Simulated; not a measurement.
An input:

Input:
```yaml
crystal:
  lattice:
    - [-1.2506256639, 1.2506256639, 5.6745400384]
    - [1.2506256639, -1.2506256639, 5.6745400384]
    - [1.2506256639, 1.2506256639, -5.6745400384]
  atoms:
    - { symbol: B, position: [0.75, 0.25, 0.5] }
    - { symbol: C, position: [0.8438905681, 0.8438905681, 0.0] }
    - { symbol: C, position: [0.1561094319, 0.1561094319, 0.0] }
    - { symbol: C, position: [0.5, 0.5, 0.0] }
    - { symbol: C, position: [0.4199518338, 0.9199518338, 0.5] }
    - { symbol: C, position: [0.0800481662, 0.5800481662, 0.5] }
kpoints:
  mp_grid: { grid: [23, 23, 23] }
  band_path:
    path:
      - [[0.0, 0.0, 0.0], [0.0, 0.0, 0.5], [0.25, 0.25, 0.25], [0.0, 0.5, 0.0], [0.0, 0.0, 0.0], [0.5, 0.5, -0.5], [0.2621432057, 0.7378567943, -0.2621432057]]  # Γ-X-P-N-Γ-M-S
      - [[-0.2621432057, 0.2621432057, 0.2621432057], [0.0, 0.0, 0.0]]  # S_0-Γ
      - [[0.0, 0.0, 0.5], [-0.0242864114, 0.0242864114, 0.5]]  # X-R
      - [[0.5, 0.5, -0.0242864114], [0.5, 0.5, -0.5]]  # G-M
    npoints: 12
basis: { xc_grid: 2 }
hamiltonian:
  xc: pbesol
  pseudopotentials: { kind: paw }
scf:
  n_extra_bands: 12
  convergence: { dr2_threshold: 0.0000000001 }
  occupations: { method: gaussian, width: 0.05 }
checkpoint: { write: metal.run }
output:
  forces: true
  stress: true
  eigenvalues: true
  cutoff_correction: 700 eV
  dos:
    e_range: [-15.0, 12.0]
    de: 0.05
    nscf_kmesh: { grid: [35, 35, 35] }
    projected: { site_lists: { cell: [B, C] } }
```

Problem. How many symmetry operations and irreducible k-points will the run report?

Solution. 8 operations, 936 of 12167 k-points.

Problem. With a cutoff of 420 eV, how many plane waves at Γ?

Solution. 699.

It took roughly 5 core-minutes on shared server cores.

Space group I-4m2. The workflow started from a Materials Project entry (that database holds measured and hypothetical structures alike); the Crystallography Open Database copy checked does not list it. Its standing as an ambient phase is unchecked. The PBEsol relaxation kept the symmetry of its start; its stability against distortions is not shown here.

Potentials: the later of the program's two PAW sets.

The program is a plane-wave DFT code.
